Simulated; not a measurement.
## NdPd under compression: one row to predict

The cell was found from a structure generator's guess, not taken from experiment.

Computed with an electronic-structure code, DFT PBE, scalar-relativistic, plane waves, PAW, and for the lanthanide a 4f-in-core norm-conserving potential. Plane waves to 660 eV, a 10×10×8 mesh through Γ for the 4-atom cell and 0.10 eV Gaussian smearing; no spin polarisation.

```
CELL_PARAMETERS angstrom
1.94142 -5.44184 0.00000
1.94142 5.44184 0.00000
0.00000 0.00000 4.65300
ATOMIC_POSITIONS crystal
Nd 0.36307 0.63693 0.25000
Nd 0.63693 0.36307 0.75000
Pd 0.08510 0.91490 0.25000
Pd 0.91490 0.08510 0.75000
```

The cell was set to several volumes, with shape and atoms relaxed at each where symmetry leaves them free. Pressure is positive in compression, and energies count from the lowest row. No row has a gap on its mesh.

| row | V (Å³/atom) | P (GPa) | ΔE (meV/atom) |
| --- | --- | --- | --- |
| 1 | 21.630 | 12.43 | 102.8 |
| 2 | 22.367 | 8.60 | 54.6 |
| 3 | 23.104 | ? | ? |
| 4 | 23.842 | 2.42 | 5.4 |
| 5 | 24.579 | -0.01 | 0.0 |
| 6 | 25.317 | -2.07 | 4.9 |
| 7 | 26.054 | -3.83 | 18.6 |
| 8 | 27.037 | -5.78 | 48.3 |

Question: Find B = −V·ΔP/ΔV from rows 4 and 6 and from rows 1 and 2, and from the two its slope B′ and its value B0 at zero pressure.

Answer: Rows 4 and 6 give −(23.842 + 25.317)/2 × (-2.07 − (2.42))/(25.317 − 23.842) = 74.8 GPa at a mean pressure of 0.18 GPa. Rows 1 and 2 give −(21.630 + 22.367)/2 × (8.60 − (12.43))/(22.367 − 21.630) = 114.3 GPa at a mean pressure of 10.52 GPa. So B′ = (114.3 − 74.8)/(10.52 − (0.18)) = 3.82 and B0 = 74.8 − 3.82 × (0.18) = 74.1 GPa. A third-order Birch–Murnaghan fit to all the energies gives B0 = 74.4 GPa and B′ = 4.2.

Question: Estimate the pressure and energy of row 3.

Answer: From row 5, V0 = 24.579 × (1 + (-0.01)/74.1) = 24.576 Å³/atom. Murnaghan's form P = (B0/B′)·[(V0/V)^B′ − 1] gives (74.1/3.82) × [(24.576/23.104)^3.82 − 1] = 5.16 GPa; the computed pressure is 5.27 GPa, so the estimate is off by -0.11 GPa. The work of compression from row 4, with the mean of the two pressures, gives ΔE = 5.4 + (5.16 + 2.42)/2 × (23.842 − 23.104)/160.2 × 1000 = 22.9 meV/atom (1 eV/Å³ = 160.2 GPa); the computed value is 22.9 meV/atom.

Trial moments died out on the coarse mesh, so the last step has no spin; another magnetic start might hold. All volumes keep the k mesh of the relaxed cell. Symmetry constrained the relaxation, so the result can be a saddle point.

The lanthanide is trivalent by construction, without f bands, f moments or other valences.

Wall time of the runs with 4 atoms in the input, where recorded: PBE single point, 50 s; PBE cell relaxation (2 runs), 53 s to 5.1 min each; PBE fixed-volume relaxation (7 runs), 3.2 to 5.1 min each. They ran on one thread of Arm Neoverse V1. Launch command: `dft run input.yaml --threads 1 --pin off --max-ram 2816MiB --backend cpu --events-out ev --progress --plain --runs-dir out`. The times give a sense of scale, and aren't a controlled comparison. The hosts were shared, and the program was a development build.
